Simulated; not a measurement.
Unnamed-code input:

Unnamed-code input:
```yaml
crystal:
  lattice:
    - [-3.1961712784, 5.5562608388, 2.7962900973]
    - [3.1961712784, -5.5562608388, 2.7962900973]
    - [3.1961712784, 5.5562608388, -2.7962900973]
  atoms:
    - { symbol: Si, position: [0.75, 0.75, 0.0] }
    - { symbol: Si, position: [0.25, 0.25, 0.0] }
    - { symbol: S, position: [0.8962981624, 0.8191835264, 0.7154816887] }
    - { symbol: S, position: [0.1037018376, 0.1808164736, 0.2845183113] }
    - { symbol: S, position: [0.6037018376, 0.3191835264, 0.922885364] }
    - { symbol: S, position: [0.3962981624, 0.6808164736, 0.077114636] }
kpoints:
  mp_grid: { grid: [7, 7, 7] }
basis: { xc_grid: 2 }
hamiltonian:
  xc: pbe
  pseudopotentials: { paw: { folder: ./paw }, kind: paw }
scf:
  occupations: { method: gaussian, width: 0.01 }
relax:
  f_tol: 0.01
  max_steps: 60
  cell: { stress_tol: 0.008 }
output: { eigenvalues: true }
```

Output (shortened):

```
Relaxation: its limit of steps is 60 (relax.max_steps)
Pseudopotentials: kind: paw
Pseudopotential: Si, paw, valence charge 4
Pseudopotential: S, paw, valence charge 6
Functional definition: PBE
Crystal: 6 atoms, lattice volume = 198.635 Å³
Basis set: ecut = 420 eV, 3905 PW (Γ), exchange–correlation on 96×96×96 points (8 copies of the dense FFT grid, shifted against one another)
Bands: 22, of which v1, the nominal top of the filled ones, is band 16 counted from 1 (15 counted from 0)
Symmetry: 8 space group operations
Space group: Ibam (ITA 72), of the structure as read, at distance tolerance 5.8e-5 Å
k-points: 64 of 343
Initial density: superposition of atomic densities (chi_scale 0.1, normalization cell, long waves kept (reshape's long-wave potential 0.04 eV rms))
Initial wavefunctions: pseudopotential atomic-orbital guess
Eigensolver: davidson
Functional: x = pbe(κ = 0.804, μ = 0.2195149727645171), c = pbe(β = 0.06672455060314922)
SCF iter   1: F=—  HF=-4884.993603 eV  |F-HF|=—  |Δ(HF+E_count)|=         —  Δρ=3.63e-2  dr2=3.37e0  ethr=3.10e-3  ⟨swp⟩=10.4  Hψ=10734  notcnv=0
all-band conjugate gradients solve this SCF's bands
preconditioner: auto → Resta (q_TF=auto, 2.013 Å⁻¹)
SCF iter   2: F=—  HF=-4884.088589 eV  |F-HF|=—  |Δ(HF+E_count)|=   9.05e-1  Δρ=1.74e-2  dr2=6.26e-1  ethr=3.10e-3  ⟨swp⟩=3.7  Hψ=3531  notcnv=0  defer=102
SCF iter   3: F=—  HF=-4883.947996 eV  |F-HF|=—  |Δ(HF+E_count)|=   1.41e-1  Δρ=3.35e-3  dr2=1.89e-2  ethr=1.96e-3  ⟨swp⟩=3.6  Hψ=2697  notcnv=0  defer=102
SCF iter   4: F=—  HF=-4883.954589 eV  |F-HF|=—  |Δ(HF+E_count)|=   6.59e-3  Δρ=4.32e-4  dr2=7.45e-4  ethr=5.90e-5  ⟨swp⟩=2.5  Hψ=2373  notcnv=0  defer=102
SCF iter   5: F=—  HF=-4883.955341 eV  |F-HF|=—  |Δ(HF+E_count)|=   7.53e-4  Δρ=1.96e-4  dr2=1.20e-4  ethr=2.33e-6  ⟨swp⟩=2.6  Hψ=2522  notcnv=0  defer=102
SCF iter   6: F=—  HF=-4883.955413 eV  |F-HF|=—  |Δ(HF+E_count)|=   7.14e-5  Δρ=3.80e-5  dr2=6.38e-6  ethr=3.76e-7  ⟨swp⟩=2.0  Hψ=2303  notcnv=0  defer=102
SCF iter   7: F=—  HF=-4883.955411 eV  |F-HF|=—  |Δ(HF+E_count)|=   1.89e-6  Δρ=9.06e-6  dr2=3.29e-7  ethr=1.99e-8  ⟨swp⟩=2.2  Hψ=2280  notcnv=0  defer=102
SCF iter   8: F=-4883.955412 eV  HF=-4883.955412 eV  |F-HF|=6.76e-9  |Δ(HF+E_count)|=   7.20e-7  Δρ=2.86e-6  dr2=3.87e-8  ethr=3.13e-10  ⟨swp⟩=16.8  Hψ=9311  notcnv=0
SCF 1 converged in 8 iterations: F = -4883.955412 eV  dr2 = 3.87e-8
relax step   1: F+E_penalty+E_count = -4883.95541152 eV  Δ(F+E_penalty+E_count) = +0.000e0 eV  max|allowed force component| = 1.034e-3 eV/Å  Δτ_max = 0.0000 Å  P = -0.005 GPa  Ω = 198.635 Å³  (8 SCF iters, dr2 threshold 1.00e-7 eV, accepted)
Crystal: 6 atoms, lattice volume = 198.635 Å³
Initial density: handed on by an earlier stage of this run
Initial wavefunctions: pseudopotential atomic-orbital guess (no wavefunctions were taken with the density)
iter 1 solved again at ethr=3.96e-6 eV; its pass at ethr=3.10e-3 eV (dr2=1.27e-3 eV) is discarded
SCF iter   1: F=—  HF=-4883.955414 eV  |F-HF|=—  |Δ(HF+E_count)|=         —  Δρ=4.33e-6  dr2=3.24e-8  ethr=3.96e-6  ⟨swp⟩=4.3  Hψ=15076  notcnv=0
preconditioner: auto → Resta (q_TF=auto, 2.013 Å⁻¹)
SCF iter   2: F=—  HF=-4883.955412 eV  |F-HF|=—  |Δ(HF+E_count)|=   2.49e-6  Δρ=2.94e-6  dr2=2.48e-8  ethr=1.01e-10  ⟨swp⟩=4.4  Hψ=4245  notcnv=0
SCF iter   3: F=—  HF=-4883.955412 eV  |F-HF|=—  |Δ(HF+E_count)|=  9.00e-10  Δρ=1.80e-6  dr2=7.76e-9  ethr=7.74e-11  ⟨swp⟩=1.2  Hψ=1538  notcnv=0
SCF iter   4: F=—  HF=-4883.955412 eV  |F-HF|=—  |Δ(HF+E_count)|=   3.83e-9  Δρ=3.54e-7  dr2=3.34e-10  ethr=2.43e-11  ⟨swp⟩=2.9  Hψ=2484  notcnv=0
SCF iter   5: F=—  HF=-4883.955412 eV  |F-HF|=—  |Δ(HF+E_count)|=  7.36e-10  Δρ=1.01e-7  dr2=3.80e-11  ethr=1.04e-12  ⟨swp⟩=2.1  Hψ=2248  notcnv=0
SCF iter   6: F=—  HF=-4883.955412 eV  |F-HF|=—  |Δ(HF+E_count)|=  1.03e-10  Δρ=7.23e-8  dr2=7.45e-12  ethr=1.00e-12  ⟨swp⟩=2.1  Hψ=1617  notcnv=0
SCF iter   7: F=—  HF=-4883.955412 eV  |F-HF|=—  |Δ(HF+E_count)|=  2.73e-12  Δρ=5.60e-8  dr2=6.80e-12  ethr=1.00e-12  ⟨swp⟩=6.6  Hψ=6677  notcnv=0
SCF iter   8: F=-4883.955412 eV  HF=-4883.955412 eV  |F-HF|=9.09e-13  |Δ(HF+E_count)|=    0.00e0  Δρ=2.54e-8  dr2=1.18e-12  ethr=1.00e-12  ⟨swp⟩=5.0  Hψ=6739  notcnv=0
SCF 2 converged in 8 iterations: F = -4883.955412 eV  dr2 = 1.18e-12
relax step   2: F+E_penalty+E_count = -4883.95541154 eV  Δ(F+E_penalty+E_count) = -2.003e-8 eV  max|allowed force component| = 9.806e-4 eV/Å  Δτ_max = 0.0000 Å  P = -0.005 GPa  Ω = 198.635 Å³  stress off target by 7.08e-3 GPa  SCF on the basis re-selected at this cell (its energy is not comparable with the rows above)  (8 SCF iters)
basis re-selected at this cell: Δ(F+E_penalty+E_count) = -2.003e-8 eV, ΔP = +0.000 GPa vs the last step
the relaxation is at rest under the 8 symmetry operations that the run kept from its start: a minimum is not shown …
SCF converged after 8 iterations
Free energy (F): -4883.955412 eV
Harris-Foulkes:  -4883.955412 eV  (|F-HF|=9.09e-13)
Internal energy: -4883.955412 eV  (E = F + TS)
E sigma→0 (E₀):  -4883.955412 eV
Fermi energy:    2.050201 eV
--- Per-component energies (eV) ---
  E_band       = -154.978145
  E_kinetic    = 506.821768
  E_local      = -1258.449927  (includes V_loc(G=0)·N_el)
  E_nonlocal   = 181.283730
  E_hartree    = 441.408622
  E_xc         = -468.148616
  E_vxc        = -425.511505  (∫ρ·V_xc dr)
  E_paw        = -3457.202516  (= ΣΔE_a)
  E_vpaw       = -41.939538  (= ΣTr[D̂ρ^β])
  E_aug_tail   = 0.000068  (compensation charges beyond the density's cutoff)
  E_ewald      = -829.668539
  E_smearing   =  0.000000  (= −TS)
  E_closure    = 0.000000  (closes the sum)
  Σ components = -4883.955412   (vs F -4883.955412, Δ=0.00e0)
  [band-id]    e_kinetic+e_local+e_nonlocal+2·e_hartree+e_vxc+e_vpaw+e_augmentation_tail = -154.978161   (vs E_band -154.978145, Δ=-1.62e-5)
--- Forces (eV/Å), atoms counted from 1 ---
  atom   1  Si     0.00000000     0.00000000     0.00000000
  atom   2  Si     0.00000000     0.00000000     0.00000000
  atom   3  S      0.00098064     0.00086307     0.00000000
  atom   4  S     -0.00098064    -0.00086307     0.00000000
  atom   5  S      0.00098064    -0.00086307     0.00000000
  atom   6  S     -0.00098064     0.00086307     0.00000000
  max |Σ_I F_I| component: 4.34e-19 eV/Å
--- Stress (GPa, compression-positive) ---
       -0.007082       0.000000       0.000000
        0.000000      -0.001618       0.000000
        0.000000       0.000000      -0.005071
  P = ⅓ Tr σ = -0.0046 GPa (-0.046 kbar)
  The stress holds the Pulay correction. Without it, at fixed plane waves, as pw.x and ABINIT print it: P = -0.0112 GPa
  The stress includes an estimate of the error left by incomplete SCF convergence (largest component 0.0000 GPa).
--- Band table (eV; the first three rows and the last of 64) ---
  k-point 0: bands = ["-13.8178", "-11.8723", "-11.3329", "-11.3155", "-6.9619", "-5.0807", "-4.0391", "-3.1238", "-3.0730", "-1.9754", "-1.9469", "-1.1784", "-1.1196", "-0.5892", "-0.5463", "0.3695", "4.3854", "4.4859", "4.6697", "5.5537", "6.1758", "6.9334"]…
  k-point 1: bands = ["-13.8134", "-11.8718", "-11.3401", "-11.3210", "-6.9627", "-5.0505", "-4.0356", "-3.1128", "-3.0745", "-1.9732", "-1.9421", "-1.1912", "-1.0827", "-0.6946", "-0.5695", "0.3939", "4.4735", "4.5422", "4.7628", "5.4568", "6.1083", "6.8769"]…
  k-point 2: bands = ["-13.8036", "-11.8706", "-11.3610", "-11.3288", "-6.9646", "-4.9815", "-4.0248", "-3.1081", "-3.0569", "-1.9904", "-1.9031", "-1.2211", "-0.9986", "-0.9401", "-0.6076", "0.4455", "4.4378", "4.8856", "4.9985", "5.2639", "5.9751", "6.8215"]…
  k-point 63: bands = ["-13.7891", "-11.8686", "-11.3840", "-11.3540", "-6.9846", "-4.8702", "-3.9047", "-3.0307", "-3.0122", "-1.8759", "-1.8228", "-1.2711", "-1.1833", "-1.1724", "-0.7596", "0.4430", "3.9415", "4.8366", "5.3212", "5.4006", "5.4246", "6.8177"]
  band table: 22 of 22 bands, residual norms ≤ 1.0e-3 eV
--- Relaxed structure (1 steps of the walk, 1 accepted, 1 SCFs on fresh bases) ---
  F+E_penalty+E_count = -4883.95541154 eV   max|allowed force component| = 9.806e-4 eV/Å   (the final SCF, on the basis selected at the relaxed cell)
to start a new deck from the relaxed geometry:
  cell:  # Å, volume = 198.6346 Å³
    - [-3.1961712784, 5.5562608388, 2.7962900973]
    - [3.1961712784, -5.5562608388, 2.7962900973]
    - [3.1961712784, 5.5562608388, -2.7962900973]
  atoms:
    - { symbol: Si, position: [0.7500000000000001, 0.7500000000000001, 0.0] }
    - { symbol: Si, position: [0.25000000000000006, 0.25000000000000006, 0.0] }
    - { symbol: S, position: [0.8962981623750004, 0.8191835263750001, 0.71548168875] }
    - { symbol: S, position: [0.10370183762500006, 0.18081647362500003, 0.28451831125000004] }
    - { symbol: S, position: [0.6037018376250001, 0.3191835263750001, 0.9228853640000001] }
    - { symbol: S, position: [0.39629816237500004, 0.680816473625, 0.07711463599999997] }
```

Cost: about 40 core-seconds (a rough figure) on shared cores.

The cell was relaxed with PBE under the symmetry of its start. A crystal of weakly bound chains computed without a dispersion correction: the cell and the soft elastic constants depend strongly on that.

Potentials: the earlier of the program's two PAW sets.

The unnamed code is a plane-wave DFT program.
